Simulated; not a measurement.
The relaxed structure here is a generated cell of AlP: the first start was made by placing the elements on the sites of a structure type, and the end was not matched to a known phase here, so it may be hypothetical. Known forms of AlP include space group No. 216.

One stationary structure of AlP. Space group Cmme (No. 67). These are PBEsol (plane waves to 420 eV, PAW, scalar-relativistic) values and carry that method's errors.

```cif
data_Al8P8
_chemical_formula_sum 'Al8 P8'
_space_group_name_H-M_alt 'Cmme'
_space_group_IT_number 67
_space_group_name_Hall '-C 2a 2'
_cell_length_a 5.34888
_cell_length_b 10.13046
_cell_length_c 5.39312
_cell_angle_alpha 90.000
_cell_angle_beta 90.000
_cell_angle_gamma 90.000
loop_
_atom_site_label
_atom_site_type_symbol
_atom_site_symmetry_multiplicity
_atom_site_Wyckoff_symbol
_atom_site_fract_x
_atom_site_fract_y
_atom_site_fract_z
_atom_site_occupancy
Al1 Al 8 l 0.25000 0.00000 0.25141 1
P1 P 8 n 0.29135 0.25000 0.20080 1
```
(The calculation used a cell of 8 atoms; values per cell refer to that cell.)

| Quantity | Value |
|---|---|
| Volume per atom | 18.26 Å³ |
| Band gap | no gap (metallic) |
| Density of states at the Fermi level | about 0.28 states/eV/atom (0.05 eV Fermi–Dirac broadening, 10×10×9 k-mesh) |
| Shortest distances | P–P 2.21 Å; Al–P 2.56 Å; Al–Al 2.67 Å |
| k-mesh | 10×10×9 |

Band energies at high-symmetry points (eV from the Fermi level; labels of this space group; no spin-orbit coupling), from −5 eV up to 3.0 eV:

| point | energies |
|---|---|
| Γ | -4.00 -3.66 -3.16 -2.54 -1.93 -1.74 -1.34 0.13 0.26 1.47 1.70 2.73 |
| Y | -4.02 -3.79 -3.58 -3.31 -2.02 -1.52 -1.04 -0.34 0.73 0.88 1.13 1.61 1.70 |
| C0 | -4.17 -4.15 -3.83 -2.99 -2.32 -1.65 -0.37 -0.35 -0.13 1.18 1.61 1.71 2.31 |
| Σ0 | -4.17 -4.15 -3.83 -2.99 -2.32 -1.65 -0.37 -0.35 -0.13 1.18 1.61 1.71 2.31 |
| Z | -4.86 -4.58 -4.56 -3.46 -2.47 -2.15 -2.00 -0.88 -0.21 2.54 2.92 |
| A0 | -4.51 -4.18 -3.91 -3.82 -3.35 -2.66 -1.93 -1.85 -0.14 -0.08 0.63 0.85 1.58 2.09 2.44 2.49 |
| E0 | -4.51 -4.18 -3.91 -3.82 -3.35 -2.66 -1.93 -1.85 -0.14 -0.08 0.63 0.85 1.58 2.09 2.44 2.49 |
| T | -2.93 -2.81 -1.55 -1.30 -1.01 -0.92 -0.81 -0.78 -0.61 -0.38 0.25 1.81 2.10 2.45 2.59 |

No spin polarisation in the result.

The run could not lose the symmetry of its start: the end is stationary, and may be a saddle point rather than a minimum.

It was reached from a disturbed copy of a Pmmm (No. 47) cell, against which it lies -0.05 eV/atom.
